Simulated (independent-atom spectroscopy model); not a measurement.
Calculated: angle-resolved photoelectron peak ratio of a uniform film on a substrate, with effective attenuation lengths from TPP-2M inelastic mean free paths (nominal band gaps) corrected for elastic scattering by the single-scattering albedo, Dirac-Hartree-Slater cross sections, magic-angle geometry in the dipole approximation. Angles are from the surface normal. Film Si (2.22 g/cm³) on GaN (6.15 g/cm³), photon energy 1486.7 eV, peaks Si 2s (film) and Ga 2p3/2 (substrate).

Attenuation lengths: 2.79 nm for the film peak in the film, 0.958 nm for the substrate peak in the film and 0.707 nm in the substrate.

Question: The model is R = R∞·[1 − exp(−d/(L_f cos θ))]/exp(−d/(L_s cos θ)), with L_f and L_s the lengths of the film and substrate peaks in the film, and R∞ = 0.1906 the ratio of the two bulk signals. How thick is the film?

```
emission angle (°)  film/substrate ratio
                 0                0.0574
                10                0.0587
                20                0.0629
                30                0.0711
                40                0.0862
                45                0.0982
                50                 0.115
                55                 0.141
```

Answer: d = 0.53 nm. At normal emission 1 − exp(−d/L_f) = 0.173 and exp(−d/L_s) = 0.575, which gives R ≈ 0.0574.
